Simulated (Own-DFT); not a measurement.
# Across the composition range of diamond-structure SiGe

All numbers below are calculated, not measured. The program, named Own-DFT, is a retired in-house plane-wave density functional code that no person has reviewed. Each row is one single-point run on a periodic cell that was not relaxed, without spin or spin-orbit coupling.

Settings of every run: PBE; PseudoDojo norm-conserving scalar-relativistic files; cutoff 42 hartree; 5 x 5 x 5 k mesh centred on Gamma; Fermi-Dirac smearing of 0.1 eV.

Known limits, some of them of some rows only: forces on such cells failed a check on a denser k mesh; forces on such cells moved up to 12 meV/angstrom on a denser k mesh; forces on such cells passed a denser k mesh, each cell not checked; stress not checked against mesh or cutoff.

Each cell has 16 atoms, with Ge and Si placed at random on their shared sites; x is the share of Ge. Lattice constants follow the straight line between measured values of the end members, and atoms start on the ideal sites of that lattice. Every atom was also moved at random, by a Gaussian of width 0.03 Å on each axis. u is the rms move along one axis. dE is the free energy for each Ge or Si site above the straight-line part, a + b x, of the fit below.

| x | cell | u (Å) | volume (Å³/atom) | P (GPa) | dE (meV/site) |
|---|---|---|---|---|---|
| 0.125 | Ge2Si14 | 0.0355 | 20.340 | 2.36 | 14.4 |
| 0.125 | Ge2Si14 | 0.0269 | 20.340 | 2.21 | 3.9 |
| 0.125 | Ge2Si14 | 0.0306 | 20.340 | 2.33 | 12.4 |
| 0.125 | Ge2Si14 | 0.0283 | 20.340 | 2.17 | 2.0 |
| 0.250 | Ge4Si12 | 0.0266 | 20.659 | ? | ? |
| 0.500 | Ge8Si8 | 0.0334 | 21.306 | 2.77 | 23.0 |
| 0.500 | Ge8Si8 | 0.0284 | 21.306 | 2.71 | 16.3 |
| 0.500 | Ge8Si8 | 0.0390 | 21.306 | 2.84 | 27.2 |
| 0.500 | Ge8Si8 | 0.0296 | 21.306 | 2.69 | 12.3 |
| 0.750 | Ge12Si4 | 0.0267 | 21.966 | 3.27 | 10.9 |
| 0.750 | Ge12Si4 | 0.0341 | 21.966 | 3.38 | 20.1 |
| 0.750 | Ge12Si4 | 0.0325 | 21.966 | 3.40 | 19.6 |
| 0.750 | Ge12Si4 | 0.0234 | 21.966 | 3.17 | 3.5 |
| 0.875 | Ge14Si2 | 0.0267 | 22.302 | 3.55 | 0.2 |
| 0.875 | Ge14Si2 | 0.0282 | 22.302 | 3.64 | 6.5 |
| 0.875 | Ge14Si2 | 0.0288 | 22.302 | 3.61 | 4.4 |
| 0.875 | Ge14Si2 | 0.0322 | 22.302 | 3.70 | 9.5 |

## Worked fit

Fit E = a + b x + W x (1 - x) + k (u² - 0.03²) to the rows shown. It gives W = 67 ± 13 meV/site and k = 22 ± 3 eV/Å², with a scatter of 2.9 meV/site. Part of W is bond strain that relaxing the atoms would remove. The pressures follow P = 2.19 + 0.45 x + 1.37 x² GPa, with a scatter of 0.08.

## Withheld member

Question: what pressure and dE should the cell at x = 0.250 give?

The fits give 2.4 GPa and 8 meV/site. The calculation gave 2.34 GPa and 10.0 meV/site.
